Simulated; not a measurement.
A run. Input:

Input:
```yaml
crystal:
  lattice:
    - [3.348575507, 0.0, 0.0]
    - [0.0, 3.348575507, 0.0]
    - [0.0, 0.0, 7.9707228689]
  atoms:
    - { symbol: Y, position: [0.0, 0.5, 0.6716684971] }
    - { symbol: Y, position: [0.5, 0.0, 0.3283315029] }
    - { symbol: Si, position: [0.0, 0.0, 0.0] }
    - { symbol: Si, position: [0.5, 0.5, 0.0] }
    - { symbol: O, position: [0.5, 0.0, 0.6132823172] }
    - { symbol: O, position: [0.0, 0.5, 0.3867176828] }
kpoints:
  mp_grid: { grid: [12, 12, 5] }
basis: { xc_grid: 2 }
hamiltonian:
  xc: pbesol
  pseudopotentials: { paw: { folder: ./paw }, kind: paw }
scf:
  occupations: { method: gaussian, width: 0.05 }
relax:
  f_tol: 0.002
  max_steps: 60
  cell: { stress_tol: 0.015 }
output: { eigenvalues: true }
```

Output (shortened):

```
Pseudopotential: Y, paw, valence charge 11
Pseudopotential: Si, paw, valence charge 4
Pseudopotential: O, paw, valence charge 6
Functional definition: PBEsol
Crystal: 6 atoms, lattice volume = 89.375 Å³
Basis set: ecut = 420 eV, 1763 PW (Γ), exchange–correlation on 48×48×108 points (8 copies of the dense FFT grid, shifted against one another)
Bands: 27, of which v1, the nominal top of the filled ones, is band 21 counted from 1 (20 counted from 0)
Symmetry: 16 space group operations
Space group: P4/nmm (ITA 129), of the structure as read, at distance tolerance 4.5e-5 Å
k-points: 84 of 720
SCF 1 converged in 10 iterations: F = -9962.431650 eV  dr2 = 4.52e-9
relax step   1: F+E_penalty+E_count = -9962.43165038 eV  Δ(F+E_penalty+E_count) = +0.000e0 eV  max|allowed force component| = 7.574e-2 eV/Å  Δτ_max = 0.0000 Å  P = +0.037 GPa  Ω = 89.375 Å³  (10 SCF iters, dr2 threshold 1.00e-7 eV, accepted)
Crystal: 6 atoms, lattice volume = 89.055 Å³
Basis set: ecut = 420 eV, 1731 PW (Γ), exchange–correlation on 48×48×108 points (8 copies of the dense FFT grid, shifted against one another)
SCF 2 converged in 7 iterations: F = -9962.427990 eV  dr2 = 2.15e-8
relax step   2: F+E_penalty+E_count = -9962.42799010 eV  Δ(F+E_penalty+E_count) = +3.660e-3 eV  max|allowed force component| = 2.239e-1 eV/Å  Δτ_max = 0.0180 Å  P = +0.352 GPa  Ω = 89.055 Å³  energy of the carried Pulay correction = +3.345e-4 eV  (7 SCF …
Crystal: 6 atoms, lattice volume = 89.364 Å³
SCF 3 converged in 10 iterations: F = -9962.432070 eV  dr2 = 5.52e-13
relax step   3: F+E_penalty+E_count = -9962.43207008 eV  Δ(F+E_penalty+E_count) = -4.197e-4 eV  max|allowed force component| = 4.158e-3 eV/Å  Δτ_max = 0.0042 Å  P = +0.013 GPa  Ω = 89.364 Å³  energy of the carried Pulay correction = +1.169e-5 eV  (10 SCF iters, accepted)
Crystal: 6 atoms, lattice volume = 89.363 Å³
SCF 4 converged in 5 iterations: F = -9962.432074 eV  dr2 = 9.20e-10
relax step   4: F+E_penalty+E_count = -9962.43207435 eV  Δ(F+E_penalty+E_count) = -4.265e-6 eV  max|allowed force component| = 1.190e-3 eV/Å  Δτ_max = 0.0003 Å  P = +0.006 GPa  Ω = 89.363 Å³  energy of the carried Pulay correction = +1.312e-5 eV  (5 SCF …
Crystal: 6 atoms, lattice volume = 89.369 Å³
SCF 5 converged in 4 iterations: F = -9962.432068 eV  dr2 = 3.96e-10
relax step   5: F+E_penalty+E_count = -9962.43206834 eV  Δ(F+E_penalty+E_count) = +6.011e-6 eV  max|allowed force component| = 2.166e-4 eV/Å  Δτ_max = 0.0001 Å  P = -0.004 GPa  Ω = 89.369 Å³  energy of the carried Pulay correction = +6.600e-6 eV  (4 SCF …
Crystal: 6 atoms, lattice volume = 89.369 Å³
SCF 6 converged in 5 iterations: F = -9962.432057 eV  dr2 = 3.03e-12
relax step   6: F+E_penalty+E_count = -9962.43205724 eV  Δ(F+E_penalty+E_count) = +1.110e-5 eV  max|allowed force component| = 2.194e-4 eV/Å  Δτ_max = 0.0000 Å  P = -0.004 GPa  Ω = 89.369 Å³  stress off target by 1.13e-2 GPa  SCF on the basis re-selected at …
SCF converged after 5 iterations
Stability not checked: this state was not tested for a lower state beside it, because too few of the mixer's solves of this state at the end of the SCF gave a …
Free energy (F): -9962.432057 eV
Harris-Foulkes:  -9962.432057 eV  (|F-HF|=1.82e-12)
Internal energy: -9962.429174 eV  (E = F + TS)
E sigma→0 (E₀):  -9962.430616 eV
Entropy (-TS):   -0.002883 eV (-0.481 meV/atom)
Fermi energy:    11.657213 eV
--- Per-component energies (eV) ---
  E_band       = -119.017955
  E_kinetic    = 1056.899931
  E_local      = -2264.691029  (includes V_loc(G=0)·N_el)
  E_nonlocal   = 205.871613
  E_hartree    = 872.420112
  E_xc         = -614.203827
  E_vxc        = -695.428215  (∫ρ·V_xc dr)
  E_paw        = -6835.435297  (= ΣΔE_a)
  E_vpaw       = -166.512152  (= ΣTr[D̂ρ^β])
  E_aug_tail   = 0.001660  (compensation charges beyond the density's cutoff)
  E_ewald      = -2383.723581
  E_core_change = 0.431244  (= ΣΔE_core)
  E_smearing   = -0.002883  (= −TS)
  E_closure    = 0.000000  (closes the sum)
  Σ components = -9962.432057   (vs F -9962.432057, Δ=0.00e0)
--- Forces (eV/Å), atoms counted from 1 ---
  atom   1  Y      0.00000000     0.00000000    -0.00001722
  atom   2  Y      0.00000000     0.00000000     0.00001722
  atom   3  Si     0.00000000     0.00000000     0.00000000
  atom   4  Si     0.00000000     0.00000000     0.00000000
  atom   5  O      0.00000000     0.00000000     0.00021942
  atom   6  O      0.00000000     0.00000000    -0.00021942
  max |Σ_I F_I| component: 1.38e-17 eV/Å
--- Stress (GPa, compression-positive) ---
       -0.011293       0.000000       0.000000
        0.000000      -0.011293       0.000000
        0.000000       0.000000       0.009210
  P = ⅓ Tr σ = -0.0045 GPa (-0.045 kbar)
--- Band table (eV; the first three rows and the last of 84) ---
  k-point 0: bands = ["-30.6596", "-30.6054", "-11.2817", "-10.6007", "-10.5180", "-10.5180", "-10.4158", "-10.4158", "-6.7230", "-6.6489", "-0.3102", "6.2803", "6.6287", "7.5197", "7.5197", "8.4436", "8.4436", "9.4050", "10.3702", "10.3702", "10.6091", …
  k-point 1: bands = ["-30.6596", "-30.6054", "-11.2785", "-10.6057", "-10.5179", "-10.5179", "-10.4159", "-10.4159", "-6.7229", "-6.6440", "-0.3310", "6.3959", "6.7291", "7.5202", "7.5202", "8.4428", "8.4428", "9.0067", "10.3768", "10.3768", "10.6714", …
  k-point 2: bands = ["-30.6595", "-30.6054", "-11.2731", "-10.6137", "-10.5177", "-10.5177", "-10.4160", "-10.4160", "-6.7228", "-6.6360", "-0.3643", "6.4677", "7.2370", "7.5210", "7.5210", "8.1812", "8.4414", "8.4414", "10.3876", "10.3876", "10.8308", …
  k-point 83: bands = ["-30.5188", "-30.5188", "-11.0963", "-11.0963", "-10.9275", "-10.9275", "-10.7532", "-10.7532", "-6.6570", "-6.6570", "5.4552", "5.4552", "5.8074", "5.8074", "6.4201", "6.4201", "7.7633", "7.7633", "8.2145", "8.2145", "10.7641", …
--- Relaxed structure (5 steps of the walk, 4 accepted, 1 SCFs on fresh bases) ---
  F+E_penalty+E_count = -9962.43205724 eV   max|allowed force component| = 2.194e-4 eV/Å   (the final SCF, on the basis selected at the relaxed cell)
  cell:  # Å, volume = 89.3690 Å³
    - [3.348863256336281, 0.0, 0.0]
    - [0.0, 3.348863256336281, 0.0]
    - [0.0, 0.0, 7.9687880998007925]
  atoms:
    - { symbol: Y, position: [0.0, 0.5, 0.6722280844305667] }
    - { symbol: Y, position: [0.5, 0.0, 0.3277719155694333] }
    - { symbol: Si, position: [0.0, 0.0, 0.0] }
    - { symbol: Si, position: [0.5, 0.5, 0.0] }
    - { symbol: O, position: [0.5, 0.0, 0.613013900245753] }
    - { symbol: O, position: [0.0, 0.5, 0.3869860997542473] }
```

Cost: roughly 60 core-seconds on shared cores.

The start of the workflow was typed in or built on a structure type; neither database checked (COD, Materials Project) lists it. Its standing as an ambient phase is unchecked. The PBEsol relaxation kept the symmetry of its start; whether a distortion lowers the energy is not shown. No spin polarisation was allowed. Spin–orbit coupling is left out wherever it is not named.

Potentials: the earlier of the program's two PAW sets. The files were generated under PBE; for other functionals the program regenerates the frozen cores, and for LDA and PBEsol the local potential too.

The program is a plane-wave DFT code.
